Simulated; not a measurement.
**How far is this NiRu from the hull?**

Computed with DFT PBE, scalar-relativistic, plane waves, PAW. Settings: cutoff 420 eV, Γ-centred meshes spaced at most about 0.3 Å⁻¹, and about 0.25 Å⁻¹ or finer for metals (2π included), Gaussian smearing. No spin polarisation.

The zero of energy is the elements' standard structures at the same level; no fitted shifts are applied.

Temperature and zero-point effects are left out.

The competitors are the elements and 2 reference phases of this chemical system (from databases or known types: Ni4Ru, NiRu), relaxed at the same level; other known phases may be missing.

The candidate was reached from: TiN type (Fm-3m).

Space group Fm-3m (No. 225). a = 4.830 Å, b = 4.830 Å, c = 4.830 Å, α = 90.00°, β = 90.00°, γ = 90.00°
| atom | site | symmetry | x | y | z |
| --- | --- | --- | --- | --- | --- |
| Ni | 4a | m-3m | 0.0000 | 0.0000 | 0.0000 |
| Ru | 4b | m-3m | 0.5000 | 0.0000 | 0.0000 |

**Question.** Into what would it decompose?

**Answer.** Its formation energy is 1.073 eV/atom. The lowest competing mixture at this composition is this:

```tsv
phase	space group	source	share of atoms	ΔE_f (eV/atom)
Ni	-	element	0.5000	-0.0004
Ru	-	element	0.5000	0.000
```

The lowest database cell of Ni (-0.0004) lies slightly below the reference, hence the non-zero entry.

The mixture lies at 0.000 eV/atom, and the candidate lies 1.07 eV/atom above it. The candidate matches no cell in the subsets of the Crystallography Open Database and the Materials Project at hand. The margin is far too high for a likely synthesis. It has the rock salt type.
